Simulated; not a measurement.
**RaS (zincblende structure): a workflow**

Method: LDA, scalar-relativistic; no spin polarisation; PAW, 600 eV, Γ-centred 8×8×8 mesh, 0.05 eV Gaussian smearing; PAW files: the program's generated set soft_2.

This is a trial structure: the heavier alkaline earths' oxides and chalcogenides take the rock-salt structure.

The first cell:

```xyz
2
Lattice="0.0000 3.7300 3.7300 3.7300 0.0000 3.7300 3.7300 3.7300 0.0000" Properties=species:S:1:pos:R:3 pbc="T T T"
Ra    0.0000    0.0000    0.0000
S     1.8650    1.8650    1.8650
```

The first steps of the search for zero pressure:

```
run  level  k-mesh        kind  V (Å³/atom)  P (GPa)  gap on the mesh (eV)
  1    LDA   8×8×8  fixed cell        51.89     -3.4                  1.77
  2    LDA   8×8×8  fixed cell        50.71     -3.1                  1.79
```

Question: At which volume does LDA reach zero pressure?

Answer: 44.17 Å³/atom, about 14.9 % under the start.

The steps that followed:

```
run  level  k-mesh        kind  V (Å³/atom)  P (GPa)  E − E(final) (meV/atom)  gap on the mesh (eV)
  3    LDA   8×8×8  fixed cell        48.17     -2.2                     29.1                  1.84
  4    LDA   8×8×8  fixed cell        45.76     -1.0                      5.1                  1.88
  5    LDA   8×8×8  fixed cell        44.17      0.0                      0.0                  1.90
```

The final structure (symmetry read at 0.01 Å). Symmetry: F-43m, No. 216, cubic system. Conventional cell: a = 7.070 Å, b = 7.070 Å, c = 7.070 Å, α = 90.00°, β = 90.00°, γ = 90.00°. Ra (site symmetry -43m) is surrounded by 4 S at 3.06 Å. S (site symmetry -43m) is surrounded by 4 Ra at 3.06 Å. (Shells end 15 % past the nearest neighbour.)

- At the final geometry the gap, band path included, is 1.90 eV.
- The equation of state gives B0 = 30 GPa and B0′ = 4.0.
- The elastic tensor is positive definite (smallest eigenvalue 2.0 GPa).
- Against the elements' standard states, run alike and uncorrected, the formation energy is -1.71 eV/atom.
- The runs in the table took roughly 1.2 core-minutes.

**Why it comes out so.**

Formal charges Ra²⁺, S²⁻ balance and leave closed shells on every ion, so a band insulator is expected, and the gap is 1.90 eV.

Within 0.6 eV of the edges the projected states are 95 % S 3p at the top of the valence band and 76 % Ra 7s at the bottom of the conduction band. The lowest excitation takes an electron from S back to Ra, as in polar semiconductors.

Semilocal functionals underestimate band gaps, commonly by a third or more. No spin–orbit coupling, a notable omission for heavy elements.
